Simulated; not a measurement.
The relaxed structure here is a generated cell of Pt: the first start was made by placing the elements on the sites of a structure type, and the end was not matched to a known phase here, so it may be hypothetical. Known forms of Pt include space group No. 225.

One stationary structure of Pt. Space group I4/mmm (No. 139), AFLOW prototype A_tI2_139_a (A_a). Method: r2SCAN (plane waves to 500 eV, PAW, scalar-relativistic).

```cif
data_Pt2
_chemical_formula_sum 'Pt2'
_space_group_name_H-M_alt 'I4/mmm'
_space_group_IT_number 139
_space_group_name_Hall '-I 4 2'
_cell_length_a 3.37684
_cell_length_b 3.37684
_cell_length_c 2.71377
_cell_angle_alpha 90.000
_cell_angle_beta 90.000
_cell_angle_gamma 90.000
loop_
_atom_site_label
_atom_site_type_symbol
_atom_site_symmetry_multiplicity
_atom_site_Wyckoff_symbol
_atom_site_fract_x
_atom_site_fract_y
_atom_site_fract_z
_atom_site_occupancy
Pt1 Pt 2 a 0.00000 0.00000 0.00000 1
```
(The calculation used a cell of 1 atom; values per cell refer to that cell.)

| Property | Value |
|---|---|
| Volume per atom | 15.47 Å³ |
| Density | 20.94 g/cm³ |
| Band gap | zero (metallic) |
| Density of states at the Fermi level | about 1.0 states/eV/atom (0.05 eV Fermi–Dirac broadening, 22×22×22 k-mesh) |
| Shortest distances | Pt–Pt 2.71 Å |
| k-mesh | 22×22×22 |

No spin polarisation in the result.

It was reached from a disturbed copy of a P6/mmm (No. 191) cell, against which it lies -0.15 eV/atom.
